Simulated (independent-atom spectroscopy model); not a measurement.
Calculated thin-foil intensities (RBEB ionisation, xraylib yields and rates) for an ideal detector. Only a fixed set of main lines is modelled (Kα, Kβ; from Sc Lℓ, Lη, Lα, Lβ1-4,6,15, Lγ1-3; from Gd Mα and Mβ, which are rough), and Siegbahn partners within 80 eV are merged at their weighted mean. Lines under 0.5 % are left out. Conditions: 120 keV beam, spectrum up to 10 keV.

Problem. Every element of the compound shows at least one peak. Which elements are present, and in what ratio?

```
energy (keV)  relative intensity
       1.037                 4.9
       1.068                 1.9
       1.185                27.2
       1.188               100.0
       1.217                10.9
       1.219                42.3
       1.291                 5.5
       1.487                80.7
       1.554                 1.1
       5.362                 1.8
       6.050                0.52
       6.054                43.6
       6.687                 3.7
       6.713                19.4
       6.832                 5.3
       7.102                 7.4
       7.790                 3.4
       8.098                 2.2
       9.876                75.1
```

In this model the signal per atom, relative to the largest, is 1.00 for the peak at 1.188, 0.871 for the peak at 6.054, 0.807 for the peak at 1.487.

Solution. GdAl₂Ge₂. Assignments: 1.037 Ge Lℓ, 1.068 Ge Lη, 1.185 Gd Mα1,2, 1.188 Ge Lα1,2, 1.217 Gd Mβ, 1.219 Ge Lβ1, 1.291 Ge Lβ3,4, 1.487 Al Kα1,2, 1.554 Al Kβ1,3, 5.362 Gd Lℓ, 6.050 Gd Lη, 6.054 Gd Lα1,2, 6.687 Gd Lβ4, 6.713 Gd Lβ1, 6.832 Gd Lβ3, 7.102 Gd Lβ2,15, 7.790 Gd Lγ1, 8.098 Gd Lγ2,3, 9.876 Ge Kα1,2. Intensity over signal per atom gives Ge 100.0/1.00 ≈ 100, Gd 43.6/0.871 ≈ 50, Al 80.7/0.807 ≈ 100, in the ratio 2 : 1 : 2.
